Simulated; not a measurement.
## TePb4Se3: stable or not

It was reached by relaxing an invented guess, and it needn't be the stable form of this composition.

Theory: DFT PBE, scalar-relativistic, plane waves, PAW. The final run on the 8-atom cell used 420 eV, a Γ-centred 6×6×6 mesh, 0.02 eV smearing and no spin polarisation.

```cif
data_structure
_symmetry_space_group_name_H-M 'Pm-3m'
_symmetry_Int_Tables_number 221
_cell_length_a 6.3177
_cell_length_b 6.3177
_cell_length_c 6.3177
_cell_angle_alpha 90.000
_cell_angle_beta 90.000
_cell_angle_gamma 90.000
_cell_volume 252.16
loop_
_atom_site_label
_atom_site_type_symbol
_atom_site_symmetry_multiplicity
_atom_site_Wyckoff_symbol
_atom_site_fract_x
_atom_site_fract_y
_atom_site_fract_z
_atom_site_occupancy
Te1 Te 1 b 0.50000 0.50000 0.50000 1
Pb1 Pb 1 a 0.00000 0.00000 0.00000 1
Pb2 Pb 3 c 0.50000 0.00000 0.50000 1
Se1 Se 3 d 0.00000 0.50000 0.00000 1
```

Formation energies are uncorrected and refer to the elements' standard structures at the same level.

Task: These tests were run: energy against the elements; phonons at Γ. What do they show?

Result:

```
                       test                            result
energy against the elements                    −0.500 eV/atom
               phonons at Γ  imaginary modes down to 32i cm⁻¹
```

It fails one test: phonons at Γ. So it isn't even a local minimum.

These runs have no spin–orbit coupling, which can matter for Pb and Te. The reference forms of Se and Te are held partly by dispersion forces, which this level lacks. The run for the phonons used a 6×6×6 k mesh.

Wall times, where recorded: PBE single point (8 atoms), 4.5 s; PBE cell relaxation (8 atoms), 21 s; PBE phonon run, 10 min. They ran on 4 threads of Intel Xeon Platinum 8259CL (Skylake/Cascade Lake). Launch command: `dft run input.yaml --threads 4 --pin off --max-ram 8192MiB --backend cpu --events-out ev --progress --plain --runs-dir out`. Each time covers all that its run computed. The hosts were shared with other jobs. The program was a development build.
